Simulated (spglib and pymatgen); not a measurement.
A powder of RbGdSe2 is trigonal.

Simulated powder pattern, Cu Kα, λ = 1.54184 Å (kinematic, ideal powder, no thermal factors, no anomalous dispersion; the 18 strongest lines at most, above 1 %, up to 2θ = 90°):

| 2θ (°) | I/Imax (%) |
|---|---|
| 11.14 | 27 |
| 22.39 | 5.2 |
| 25.21 | 6.4 |
| 28.40 | 100 |
| 35.85 | 12 |
| 38.82 | 34 |
| 42.31 | 36 |
| 43.89 | 6.0 |
| 45.27 | 5.4 |
| 45.69 | 4.8 |
| 48.72 | 7.2 |
| 51.75 | 19 |
| 58.76 | 10.0 |
| 64.03 | 10 |
| 68.99 | 16 |
| 75.04 | 9.7 |
| 77.38 | 6.1 |
| 86.50 | 5.5 |

**Question.** Index the lines and give the lattice centring and cell parameters.

**Answer.** Centring R, a = b = 4.2719 Å, c = 23.8260 Å, α = β = 90.00°, γ = 120.00°. Lines: 11.14° (0003), 22.39° (0006), 25.21° (0 1 -1 2), 28.40° (1 0 -1 4), 35.85° (1 0 -1 7), 38.82° (0 1 -1 8), 42.31° (1 1 -2 0), 43.89° (1 1 -2 3), 45.27° (1 0 -1 10), 45.69° (0 0 0 12), 48.72° (0 1 -1 11), 51.75° (0 2 -2 4), 58.76° (2 0 -2 8), 64.03° (1 1 -2 12), 68.99° (2 1 -3 4), 75.04° (1 2 -3 8), 77.38° (3 0 -3 0), 86.50° (1 1 -2 18). The structure behind the pattern has space group R-3m, hexagonal axes (No. 166); the lines alone need not fix it.

The structure is the DFT-relaxed one (GGA, GGA+U or r2SCAN) of Materials Project entry mp-10781. Analysis: spglib and pymatgen, 0.01 Å.
